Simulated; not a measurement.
CdO, in the lowest of the structures calculated here: Fm-3m (No. 225), cF8, rock salt type; a = b = c = 4.768 Å, α = β = γ = 90.00°; O 4a (0.000, 0.000, 0.000); Cd 4b (0.500, 0.500, 0.500). Level of theory: PBE (plane waves to 420 eV, PAW, scalar-relativistic). Element references, the lowest calculated here: Cd (P6₃/mmc), O (C2/m, ferromagnetic, forced by one molecule a cell; α-O2 is antiferromagnetic); gases are represented by their molecular solids.

Estimate the formation energy of this Fm-3m form of CdO from the elements that PBE returns for this input.

-1.00 eV/atom.

Static energies, no anion corrections, no zero-point energy. Values are rounded to 0.01 eV/atom. The compounds carry no spin polarisation.
